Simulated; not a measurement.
Nb2O5:
```xyz
14
Lattice="6.3959 2.4468 0.0000 -6.3959 2.4468 0.0000 -1.4046 0.0000 5.4005" Properties=species:S:1:pos:R:3 pbc="T T T"
Nb    -2.1449     1.1858     1.3469
Nb     0.7403     3.7079     4.0536
Nb     1.4426     1.1858     1.3533
Nb    -2.8473     3.7079     4.0472
O     -3.9472     2.1045     0.6914
O      2.5426     2.7891     4.7091
O      3.2449     2.1045     2.0089
O     -4.6495     2.7891     3.3916
O     -1.0535     4.3755     4.0504
O     -0.3512     0.5181     1.3501
O      0.0381     2.1787     5.2559
O     -1.4428     2.7149     0.1446
O     -2.1451     2.1787     2.8448
O      0.7405     2.7149     2.5557
```

Relaxed with r²SCAN. Independent-particle spectrum: no excitons, no local fields, no scissors shift; 0.1 eV broadening; ε₁ of the summed bands alone.

Question: Tabulate the dielectric function from DFT-r²SCAN with PAW potentials.

Answer: 

| E (eV) | ε₁ xx | ε₂ xx | ε₁ yy | ε₂ yy | ε₁ zz | ε₂ zz |
|---|---|---|---|---|---|---|
| 0.0 | 5.84 | 0.00 | 5.67 | 0.00 | 5.60 | 0.00 |
| 0.5 | 5.88 | 0.00 | 5.71 | 0.00 | 5.63 | 0.00 |
| 1.0 | 5.99 | 0.00 | 5.81 | 0.00 | 5.72 | 0.00 |
| 1.5 | 6.21 | 0.00 | 5.99 | 0.00 | 5.89 | 0.00 |
| 2.0 | 6.56 | 0.00 | 6.28 | 0.00 | 6.17 | 0.00 |
| 2.5 | 7.16 | 0.00 | 6.75 | 0.00 | 6.60 | 0.00 |
| 3.0 | 8.35 | 0.00 | 7.59 | 0.00 | 7.37 | 0.00 |
| 3.5 | 12.63 | 2.48 | 9.19 | 0.52 | 9.45 | 0.65 |
| 4.0 | 8.65 | 6.31 | 11.13 | 2.59 | 10.24 | 3.24 |
| 4.5 | 8.58 | 8.01 | 10.85 | 8.62 | 10.00 | 7.03 |
| 5.0 | 3.74 | 8.93 | 5.31 | 10.83 | 6.25 | 8.10 |
| 5.5 | 2.29 | 6.98 | 3.32 | 8.79 | 3.73 | 7.56 |
| 6.0 | 1.56 | 6.20 | 0.34 | 7.94 | 2.34 | 8.06 |
| 6.5 | 0.33 | 4.75 | -0.65 | 4.88 | 0.71 | 5.87 |
| 7.0 | 1.06 | 3.22 | 0.14 | 3.80 | 0.68 | 4.09 |
| 7.5 | 1.94 | 3.08 | 0.65 | 2.60 | 1.48 | 3.09 |
| 8.0 | 2.50 | 4.16 | 2.15 | 2.19 | 2.39 | 3.21 |
| 8.5 | 3.14 | 5.59 | 2.73 | 3.94 | 3.15 | 4.66 |
| 9.0 | -0.20 | 5.18 | 1.77 | 4.40 | 1.63 | 4.74 |
| 9.5 | 0.00 | 3.77 | 1.04 | 4.92 | 1.41 | 5.74 |
| 10.0 | -0.05 | 3.68 | -0.11 | 4.49 | -0.51 | 4.91 |
| 10.5 | -0.35 | 3.31 | -0.47 | 3.50 | -0.93 | 4.14 |
| 11.0 | -0.53 | 2.57 | -0.93 | 2.78 | -1.20 | 3.13 |
| 11.5 | -0.33 | 2.17 | -0.55 | 2.01 | -0.86 | 2.27 |
| 12.0 | -0.22 | 1.75 | -0.17 | 1.81 | -0.56 | 1.87 |

Question: From ε at 3.8 eV (xx: 9.79 + 6.31i), find n, k, the normal reflectivity and the absorption coefficient.

Answer: n = 3.27, k = 0.964, R = 32 %, α = 2kE/ħc = 370000 cm⁻¹.

With all bands, ε∞ without local fields is 6.06 (xx), 5.89 (yy), 5.81 (zz).

Space group C2/c. The workflow started from a Materials Project entry (that database holds measured and hypothetical structures alike); the Crystallography Open Database files this formula in space group No. 15, but the cells were not matched. Its standing as an ambient phase is unchecked. The r²SCAN relaxation kept the symmetry of its start; whether a distortion lowers the energy is not shown. The run is not spin-polarised. Scalar-relativistic: spin–orbit coupling is off unless named, which matters more the heavier the elements.

Potentials: the earlier of the program's two PAW sets. The files were generated under PBE; for other functionals the program regenerates the frozen cores, and for LDA and PBEsol the local potential too.
